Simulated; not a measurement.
**Property card for GaNi$_{3}$N**

GaNi3N:
```yaml
crystal:
  lattice:
    - [3.73030, 0.00000, 0.00000]
    - [0.00000, 3.73030, 0.00000]
    - [0.00000, 0.00000, 3.73030]
  atoms:
    - { symbol: Ga, position: [0.00000, 0.00000, 0.00000] }
    - { symbol: N, position: [0.50000, 0.50000, 0.50000] }
    - { symbol: Ni, position: [0.00000, 0.50000, 0.50000] }
    - { symbol: Ni, position: [0.50000, 0.50000, 0.00000] }
    - { symbol: Ni, position: [0.50000, 0.00000, 0.50000] }
```

Space group Pm-3m (No. 221), anti-perovskite; conventional cell a = b = c = 3.730 Å, α = β = γ = 90.00°.

Method: plane-wave PAW PBEsol. Structure relaxed to zero pressure with the same functional. Other levels are named where they apply.

### Cell and energy

```
Quantity                                                            Result
-----------------------------------------------------  -------------------
Volume per atom                                                   10.38 Å³
Density                                                         8.31 g/cm³
Formation energy from the elements (no fitted shifts)  -20 kJ/mol of atoms
```

### Electronic structure

```
Item                                                                         Value
------------------------------------  --------------------------------------------
Electronic character                                             metallic (no gap)
Density of states at the Fermi level  0.35 states/eV per atom (mean over ±0.08 eV)
Gap with spin–orbit coupling                                       none (metallic)
```

### Magnetism

```
Quantity                                          Result
--------------  ----------------------------------------
Magnetic order  non-magnetic (starting moments vanished)
```

### Mechanics

```
Quantity                                                                       Value
--------------------------------------------  --------------------------------------
Bulk modulus (Birch–Murnaghan fit)                                           221 GPa
Pressure derivative B′                                                           4.7
Elastic constants (relaxed ions, GPa)               C11 = 368, C12 = 146, C44 = 50.7
Mechanical stability                          stable (all eigenvalues of C positive)
Hill bulk and shear moduli                                          220 and 69.8 GPa
Young's modulus                                                              189 GPa
Poisson's ratio                                                                 0.36
Debye temperature from the elastic constants                                   445 K
```

### Phonons

```
Quantity                                                Result
-----------------------------  -------------------------------
Highest zone-centre frequency                        18.38 THz
Zone-centre stability          unstable, softest mode 36i cm⁻¹
```

A made-up cell: these elements were put on the sites of a structure type; neither database checked (COD, Materials Project) lists it. Its standing as an ambient phase is unchecked. The cell was relaxed with PBEsol under the symmetry of its start; phonons show weakly imaginary modes. The workflow began spin-polarised and lost its moments. As this level gives no gap, shear constants depend on the k-mesh and smearing (Fermi–Dirac, 0.1 eV here). As this level gives no gap, phonon frequencies hold no LO–TO term and depend on the k-mesh and smearing (Fermi–Dirac, 0.1 eV here). The references are the lowest solids computed at this level, not always the standard phases (solids in place of the gases). Scalar-relativistic: spin–orbit coupling is off unless named, which matters more the heavier the elements.

Potentials: the later of the program's two PAW sets.
